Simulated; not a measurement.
# Profile along the N–Ta line in TaN (rock salt)

TaN (rock salt)

```cif
data_NTa
_chemical_formula_sum 'N1 Ta1'
_space_group_name_H-M_alt 'P 1'
_space_group_IT_number 1
_cell_length_a 3.09331
_cell_length_b 3.09331
_cell_length_c 3.09331
_cell_angle_alpha 60.000
_cell_angle_beta 60.000
_cell_angle_gamma 60.000
loop_
_space_group_symop_operation_xyz
  'x, y, z'
loop_
_atom_site_label
_atom_site_type_symbol
_atom_site_fract_x
_atom_site_fract_y
_atom_site_fract_z
_atom_site_occupancy
N1 N 0.00000 0.00000 0.00000 1
Ta1 Ta 0.50000 0.50000 0.50000 1
```

Fields along a shortest N–Ta line of a {110} plane (2.19 Å), from N to Ta, interpolated on the slice's grid. Level of theory: PBEsol (plane waves to 420 eV, PAW, scalar-relativistic). k mesh 18×18×18. These are valence fields of a PAW run, semicore shells included where kept as valence: close to a nucleus they are smooth pseudo fields. Spin-orbit coupling is left out, though Ta is heavy. TaN is run without spin polarisation. TaN was relaxed with its symmetry unable to fall. The PAW data are the program's earlier set. This is a high-temperature form of TaN.

```json
[
 {"distance from N (Å)": "0.00", "valence electron density (e/Å³)": "3.29", "electron localisation function": "x"},
 {"distance from N (Å)": "0.11", "valence electron density (e/Å³)": "3.37", "electron localisation function": "x"},
 {"distance from N (Å)": "0.22", "valence electron density (e/Å³)": "3.46", "electron localisation function": "x"},
 {"distance from N (Å)": "0.33", "valence electron density (e/Å³)": "3.30", "electron localisation function": "x"},
 {"distance from N (Å)": "0.44", "valence electron density (e/Å³)": "2.75", "electron localisation function": "0.67"},
 {"distance from N (Å)": "0.55", "valence electron density (e/Å³)": "2.00", "electron localisation function": "0.78"},
 {"distance from N (Å)": "0.66", "valence electron density (e/Å³)": "1.38", "electron localisation function": "0.80"},
 {"distance from N (Å)": "0.77", "valence electron density (e/Å³)": "0.98", "electron localisation function": "0.75"},
 {"distance from N (Å)": "0.88", "valence electron density (e/Å³)": "0.72", "electron localisation function": "0.56"},
 {"distance from N (Å)": "0.99", "valence electron density (e/Å³)": "0.59", "electron localisation function": "0.32"},
 {"distance from N (Å)": "1.09", "valence electron density (e/Å³)": "0.56", "electron localisation function": "0.16"},
 {"distance from N (Å)": "1.20", "valence electron density (e/Å³)": "0.68", "electron localisation function": "0.16"},
 {"distance from N (Å)": "1.31", "valence electron density (e/Å³)": "1.04", "electron localisation function": "0.33"},
 {"distance from N (Å)": "1.42", "valence electron density (e/Å³)": "1.78", "electron localisation function": "0.55"},
 {"distance from N (Å)": "1.53", "valence electron density (e/Å³)": "2.84", "electron localisation function": "0.69"},
 {"distance from N (Å)": "1.64", "valence electron density (e/Å³)": "3.93", "electron localisation function": "0.72"},
 {"distance from N (Å)": "1.75", "valence electron density (e/Å³)": "4.64", "electron localisation function": "0.65"},
 {"distance from N (Å)": "1.86", "valence electron density (e/Å³)": "4.69", "electron localisation function": "x"},
 {"distance from N (Å)": "1.97", "valence electron density (e/Å³)": "4.08", "electron localisation function": "x"},
 {"distance from N (Å)": "2.08", "valence electron density (e/Å³)": "3.35", "electron localisation function": "x"},
 {"distance from N (Å)": "2.19", "valence electron density (e/Å³)": "3.00", "electron localisation function": "x"}
]
```

x: too close to a nucleus for the ELF to mean much.

Density on the N–Ta line (2.19 Å) at its density minimum, 1.09 Å from N: 0.56 e/Å³. ELF at that point: 0.2.
